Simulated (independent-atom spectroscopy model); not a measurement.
# Ion backscattering of Li₂Ni₃WO₈

Material: Li₂Ni₃WO₈, density 5.806 g/cm³ (from a DFT-relaxed cell). Calculated for a thin film: kinematic factor at the mean atomic weight, Rutherford cross section in the laboratory frame with L'Ecuyer screening, area = atoms × cross section. Energy loss, isotope splitting and nuclear resonances are left out, resolution is ideal, and atoms about as light as the ion give no peak.

Conditions: 2 MeV ⁴He ions, scattering angle 160°.

```tsv
energy (keV)	assignment	relative intensity	kinematic factor	cross section (b/sr)
155	Li	0.15	0.0773	0.00575
742	O	8.4	0.3708	0.0780
1534	Ni	43.1	0.7672	1.07
1838	W	100.0	0.9190	7.42
```
